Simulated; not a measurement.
## LuTh₃

Method: PBEsol, scalar-relativistic; no spin polarisation; PAW, 420 eV, Γ-centred 6×6×6 mesh, 0.05 eV Gaussian smearing. The datasets are the program's generated set soft_2.

```
CELL_PARAMETERS angstrom
4.93486 0.00000 0.00000
0.00000 4.93486 0.00000
0.00000 0.00000 4.93486
ATOMIC_POSITIONS crystal
Lu 0.00000 0.00000 0.00000
Th 0.00000 0.50000 0.50000
Th 0.50000 0.00000 0.50000
Th 0.50000 0.50000 0.00000
```

The chain of runs began from a structure of the Materials Project database, expanded in volume; all values here are this work's own. Such entries can be computed or ordered models and not known phases.

The cell has space group Pm-3m (read at 0.01 Å). In it the stress is -0.05, -0.05, -0.05, 0.00, 0.00, 0.00 GPa and the largest force component 0.000 eV/Å. Each change below starts from this cell, without further relaxation. Stress is in GPa, positive in compression, in the order xx, yy, zz, yz, xz, xy; energies are counted from the cell above and are free energies with the smearing's entropy, which match forces and stress in a metal.

Question: One atom was moved along a Cartesian axis, and these forces appeared. Which atom, and about how far?
```
atom  Fx (eV/Å)     Fy      Fz
 Lu1      0.000  0.000  -0.112
 Th2      0.000  0.000   0.328
 Th3      0.000  0.000   0.328
 Th4      0.000  0.000  -0.543
```

Answer: Atom 4 (Th) is moved by 0.12 Å along z; the energy changes by 32.4 meV per cell.

No spin–orbit coupling, a notable omission for heavy elements.

Timing: of two timed runs behind this (PBEsol single point; inputs of 4 atoms), the shorter took 7.2 s of wall time and the longer 12 s, on 4 threads (processor not recorded). The program was a development build.
